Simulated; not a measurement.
Data:

AgI:
```xyz
6
Lattice="4.4493 0.0000 0.0000 -2.2246 3.8532 0.0000 0.0000 0.0000 10.3937" Properties=species:S:1:pos:R:3 pbc="T T T"
Ag     2.2229     0.0000     3.4646
Ag    -1.1115     1.9251     6.9291
Ag     1.1132     1.9281     0.0000
I      2.2244     0.0000     8.6614
I     -1.1122     1.9264     1.7323
I      1.1125     1.9268     5.1968
```

This is the PBEsol-relaxed structure.

**Question.** All from the unnamed program at the PBEsol level (PAW), unless another level is named. Predict the Born charges (a third of the trace).

**Answer.** Ag +1.27, I -1.27 e.

**Question.** Next, the electronic dielectric constant ε∞ (DFPT)?

**Answer.** 6.60 (xx = yy), 7.55 (zz).

Space group P3_121, very nearly P6_422. The start of the workflow was typed in or built on a structure type; neither database checked (COD, Materials Project) lists it. It is not the phase usual at ambient conditions (space group No. 186, 216). The PBEsol relaxation kept the symmetry of its start; whether a distortion lowers the energy is not shown. The run is not spin-polarised. Spin–orbit coupling is left out wherever it is not named.

Potentials: the later of the program's two PAW sets.
